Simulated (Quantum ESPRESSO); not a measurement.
```xyz
8
Lattice="3.2580 1.8810 2.0971 -3.2580 1.8810 2.0971 0.0000 -3.7620 2.0971" Properties=species:S:1:pos:R:3 pbc="T T T"
La     0.0000     0.0000     3.1457
Al     0.0000     0.0000     0.0000
H      2.1116     1.2191     3.1952
H     -2.1116    -1.2191     3.0962
H     -2.1116     1.2191     3.1952
H      2.1116    -1.2191     3.0962
H      0.0000    -2.4382     3.1952
H      0.0000     2.4382     3.0962
```
The geometry is a computed Materials Project entry, not a measured one. It is LaAlH6 in R-3m; whether this form has been observed was not checked. Stability against distortions was not tested. Forces on the atoms reach 0.11 eV/Å at this level. The run has no spin polarisation.

With PBE (a modified build of Quantum ESPRESSO; gradients by PAW reconstruction on its ground state; JTH PAW datasets, 30 Ha):

```tsv
quantity	PBE
Vzz Al (a.u.)	-0.210
```

Cores are frozen. Against all-electron runs on small test molecules, this scheme's |Vzz| missed by −7 % on Al, −3 to +1 % on H. La had no test against all-electron runs. Spin–orbit coupling is left out, a limit on La. Static lattice: thermal averaging is not included.

What does the LDA, on its own JTH datasets and the same geometry, give?


```
quantity          LDA  LDA − PBE
-------------  ------  ---------
Vzz Al (a.u.)  -0.224     -0.014
```

As single numbers, gradients under 0.02 a.u. lie near what cutoff and mesh leave (some 0.003 a.u. in our sweeps).
